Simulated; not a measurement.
RuF2:
```
CELL_PARAMETERS angstrom
      3.10145     0.00000     0.00000
     -1.55072     2.68593     0.00000
      0.00000     0.00000    32.00000
ATOMIC_POSITIONS crystal
  F  0.33333 0.66667 0.45708
  Ru 0.00000 0.00000 0.50000
  F  0.33333 0.66667 0.54292
```
The run is spin-polarised; directions of the spins, atom by atom: 0 ↑ 0.
Free-standing layer in the xy plane with vacuum along z and no interaction between images.

In-plane strain on the PBE-relaxed layer, atoms relaxed; plane-wave PAW PBE. Band edges on the k-mesh, from the upper vacuum level. Strained cells keep their symmetry and size, so buckling under compression is not allowed; words on stability below refer to the unstrained layer.

```json
[
 {"strain x / y (%)": "-4 / -4", "ΔE (meV/atom)": "21.1", "tension xx (N/m)": "-3.30", "tension yy (N/m)": "-3.30", "thickness (Å)": "2.87", "VBM (eV)": "-7.42", "CBM (eV)": "-6.89"},
 {"strain x / y (%)": "-2 / -2", "ΔE (meV/atom)": "?", "tension xx (N/m)": "?", "tension yy (N/m)": "?", "thickness (Å)": "?", "VBM (eV)": "?", "CBM (eV)": "?"},
 {"strain x / y (%)": "-1 / 0", "ΔE (meV/atom)": "?", "tension xx (N/m)": "?", "tension yy (N/m)": "?", "thickness (Å)": "?", "VBM (eV)": "?", "CBM (eV)": "?"},
 {"strain x / y (%)": "0 / 0", "ΔE (meV/atom)": "0.0", "tension xx (N/m)": "-0.01", "tension yy (N/m)": "-0.01", "thickness (Å)": "2.75", "VBM (eV)": "-7.23", "CBM (eV)": "-6.48"},
 {"strain x / y (%)": "1 / 0", "ΔE (meV/atom)": "0.4", "tension xx (N/m)": "0.48", "tension yy (N/m)": "0.20", "thickness (Å)": "2.73", "VBM (eV)": "-7.21", "CBM (eV)": "-6.48"},
 {"strain x / y (%)": "2 / 2", "ΔE (meV/atom)": "4.7", "tension xx (N/m)": "1.31", "tension yy (N/m)": "1.31", "thickness (Å)": "2.69", "VBM (eV)": "-7.15", "CBM (eV)": "-6.31"},
 {"strain x / y (%)": "4 / 4", "ΔE (meV/atom)": "18.3", "tension xx (N/m)": "2.48", "tension yy (N/m)": "2.48", "thickness (Å)": "2.63", "VBM (eV)": "-6.95", "CBM (eV)": "-6.32"}
]
```

Task: Complete the blanks.

Result: 
- -2 / -2, ΔE (meV/atom): 5.1
- -2 / -2, tension xx (N/m): -1.51
- -2 / -2, tension yy (N/m): -1.51
- -2 / -2, thickness (Å): 2.81
- -2 / -2, VBM (eV): -7.33
- -2 / -2, CBM (eV): -6.68
- -1 / 0, ΔE (meV/atom): 0.4
- -1 / 0, tension xx (N/m): -0.52
- -1 / 0, tension yy (N/m): -0.22
- -1 / 0, thickness (Å): 2.76
- -1 / 0, VBM (eV): -7.25
- -1 / 0, CBM (eV): -6.57

Space group P-6m2 (1H MX2-type). The layer was typed in or built on a layer type; whether it exists free-standing was not checked. The PBE relaxation kept the symmetry of its start; its stability against distortions is not shown here. Magnetic state: ferromagnetic, chosen from 2 collinear starts compared on coarse meshes (ties went to the first, and starts can fall back to one state), not a proven ground state. No Hubbard U is applied. Spin–orbit coupling is left out wherever it is not named.

Potentials: the later of the program's two PAW sets.

Edges and masses are those of Kohn–Sham bands, whose gap is no quasiparticle gap.
